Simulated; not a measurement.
# Formation energy of AcSe (CsCl-type structure)

Level of theory: DFT, PBE, scalar-relativistic, no spin polarisation; plane waves to 600 eV with PAW datasets, 10×10×10 k-mesh, Gaussian smearing of 0.05 eV; PAW files: the program's generated set soft_2.

The cell came from substitution into a structure type; whether the compound takes it is for experiment to say.

The structure is cubic, space group Pm-3m (No. 221). The conventional cell has a = 3.847 Å, b = 3.847 Å, c = 3.847 Å, α = 90.00°, β = 90.00°, γ = 90.00°. Ac (site symmetry m-3m) is surrounded by 8 Se at 3.33 Å. Around Se (site symmetry m-3m) lie 8 Ac at 3.33 Å. (Shells end 15 % past the nearest neighbour.)

The elements were computed in their standard states with the same datasets, cutoff and functional (metals past bismuth relaxed, though not below 94.5 % of their measured volumes, the rest of the way estimated from pressure and bulk modulus). Total energies depend on the potentials used, so only differences within one code and one set of settings carry meaning.

Energy of the relaxed cell (2 atoms, smearing extrapolated to zero): -21506.930 eV. Elements, in eV/atom: Ac -16034.583, Se -5469.080.

Problem. What is the formation energy?

Solution. [-21506.930 − (1 × -16034.583 + 1 × -5469.080)] / 2 = -1.63 eV/atom, or -158 kJ per mole of atoms.

The value is for 0 K, without zero-point energy. Uncorrected semilocal values for oxides, chalcogenides and halides often miss by tenths of an eV an atom. A negative value shows stability against the elements alone, not against other compounds or structures.

The calculation's cell holds 37 valence electrons, an odd number. Without magnetic order each band takes two, so one stays part-filled and the crystal must be a metal. A formal count (Ac³⁺, Se²⁻) leaves 1 electron a formula unit beyond the anions' closed shells. It goes into the bands above the anion p states, which fits the metal found.

These numbers lack spin–orbit coupling. Spin polarisation wasn't tried.

Time and hardware: 8 of the runs behind this (PBE single point; inputs of 2 atoms) needed 8.1 to 36 s of wall time each (median 9.3 s), on 2 threads (processor not recorded). Launch command: `dft run input.yaml --threads 2 --pin off --max-ram 2662MiB --backend cpu --events-out ev --progress --plain --runs-dir out`. The program was a development build.
